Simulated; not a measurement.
Consider the following.

PbS:
```cif
data_Pb2S2
_chemical_formula_sum 'Pb2 S2'
_space_group_name_H-M_alt 'P 1'
_space_group_IT_number 1
_cell_length_a 6.26433
_cell_length_b 6.26433
_cell_length_c 4.26098
_cell_angle_alpha 90.000
_cell_angle_beta 90.000
_cell_angle_gamma 141.397
loop_
_space_group_symop_operation_xyz
  'x, y, z'
loop_
_atom_site_label
_atom_site_type_symbol
_atom_site_fract_x
_atom_site_fract_y
_atom_site_fract_z
_atom_site_occupancy
Pb1 Pb 0.87138 0.12862 0.75000 1
Pb2 Pb 0.12862 0.87138 0.25000 1
S1 S 0.64474 0.35526 0.75000 1
S2 S 0.35526 0.64474 0.25000 1
```

This is the r²SCAN+D4-relaxed structure.

Q: All from plane-wave PAW r²SCAN+D4, unless another level is named. Predict the Bader charges.

A: Pb +1.03, S -1.03 e.

Space group Cmcm. The first step of the workflow began from a Materials Project structure, measured or hypothetical; the Crystallography Open Database copy checked does not list it. It is not the phase usual at ambient conditions (space group No. 225). Symmetry was held in the r²SCAN+D4 relaxation; its stability against distortions is not shown here. Spin–orbit coupling is left out wherever it is not named.

Potentials: the later of the program's two PAW sets.
